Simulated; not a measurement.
# BaPtSb-type AcRhSi

Method: PBEsol, scalar-relativistic; no spin polarisation; PAW, 600 eV, Γ-centred 8×8×8 mesh, 0.05 eV Gaussian smearing; PAW files: the program's generated set soft_2.

Space group P-6m2 (No. 187). a = 4.159 Å, b = 4.159 Å, c = 4.539 Å, α = 90.00°, β = 90.00°, γ = 120.00°
```csv
atom,site,symmetry,x,y,z
Ac,1a,-6m2,0.0000,0.0000,0.0000
Rh,1f,-6m2,0.6667,0.3333,0.5000
Si,1d,-6m2,0.3333,0.6667,0.5000
```

The start was a prototype's sites filled with these elements, not a measured cell.

Which orbitals carry the states at the Fermi level, and how many states are there?

Within 0.1 eV of it: Rh 4d 31 %, Ac 6d 31 %, Si 3p 27 % (shares among the projected shells). The density of states at the Fermi level is about 2.5 states/eV per cell, averaged over 0.3 eV.

Density of states (tetrahedra, averaged over 0.5 eV; states/eV per cell of 3 atoms; energy in eV from the Fermi level; projections on Löwdin-orthogonalised atomic orbitals, summed over sites):

```tsv
E	total	Rh 4d	Ac 6d	Ac 5f	Si 3p	Ac 7s
-4.60	0.3	0.1	0.1	0.0	0.1	0.0
-4.10	3.0	1.2	0.3	0.1	1.0	0.2
-3.60	2.8	1.4	0.3	0.0	0.8	0.1
-3.10	4.2	2.5	0.5	0.1	0.9	0.1
-2.60	3.8	2.9	0.2	0.1	0.4	0.1
-2.10	6.2	4.7	0.7	0.2	0.2	0.1
-1.60	2.2	1.4	0.3	0.1	0.2	0.0
-1.10	1.3	0.6	0.3	0.1	0.2	0.1
-0.60	2.0	0.7	0.4	0.1	0.6	0.0
-0.10	2.8	0.9	0.8	0.1	0.7	0.0
0.40	2.2	0.5	0.7	0.1	0.6	0.0
0.90	2.9	0.4	1.5	0.2	0.5	0.1
1.40	1.9	0.2	1.0	0.2	0.2	0.0
1.90	0.3	0.0	0.2	0.1	0.0	0.0
2.40	0.5	0.1	0.2	0.1	0.1	0.0
2.90	1.6	0.2	0.6	0.5	0.2	0.0
3.40	2.0	0.2	0.9	0.6	0.2	0.0
3.90	2.9	0.2	1.1	1.0	0.2	0.1
4.40	3.9	0.2	1.0	2.0	0.2	0.1
4.90	4.2	0.1	0.9	2.5	0.1	0.1
```

These numbers lack spin–orbit coupling.

Cost: the PBEsol single point behind this (3 atoms in its input) needed 28 s on 4 threads of Arm Neoverse V1, with a peak memory of 0.75 GiB. Command: `dft run input.yaml --threads 4 --pin off --max-ram 4096MiB --backend cpu --events-out ev --progress --plain --runs-dir out`. The host was shared, so the time is rough. The program was a development build.
